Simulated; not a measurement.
A starting guess for AlCu:

```
CELL_PARAMETERS angstrom
      6.03267     2.05250     0.00000
     -6.03267     2.05250     0.00000
     -3.96050     0.00000     5.66604
ATOMIC_POSITIONS crystal
  Cu 0.00000 0.00000 0.00000
  Cu 0.25600 0.74400 0.27200
  Cu 0.74400 0.25600 0.72800
  Cu 0.10900 0.89100 0.44600
  Cu 0.89100 0.10900 0.55400
  Al 0.50000 0.50000 0.50000
  Al 0.15500 0.84500 0.85300
  Al 0.84500 0.15500 0.14700
  Al 0.38200 0.61800 0.77700
  Al 0.61800 0.38200 0.22300
```

Q: What pressure and largest force component does PBEsol (plane waves, PAW) find here?

A: -3.6 GPa and 0.64 eV/Å.

Q: Cell and atoms are relaxed under the start's symmetry. What changes?

A: The volume shrinks by 3.0 % and the energy changes by -12 meV/atom; space group C2/m. Structure at the end of this first relaxation, on a coarse k-mesh:
```
CELL_PARAMETERS angstrom
      5.98222     2.02775     0.01164
     -5.98222     2.02775    -0.01164
     -3.91645     0.00000     5.60028
ATOMIC_POSITIONS crystal
  Cu 0.00000 0.00000 0.00000
  Cu 0.25822 0.74178 0.27736
  Cu 0.74178 0.25822 0.72264
  Cu 0.10949 0.89051 0.44635
  Cu 0.89051 0.10949 0.55365
  Al 0.50000 0.50000 0.50000
  Al 0.15514 0.84486 0.85082
  Al 0.84486 0.15514 0.14918
  Al 0.37762 0.62238 0.76136
  Al 0.62238 0.37762 0.23864
```

The workflow started from an entry of the Crystallography Open Database (COD). Whether it is the stable phase at ambient conditions was not checked. Symmetry was held in the PBEsol relaxation; whether a distortion lowers the energy is not shown. No spin polarisation was allowed.

Potentials: the later of the program's two PAW sets.
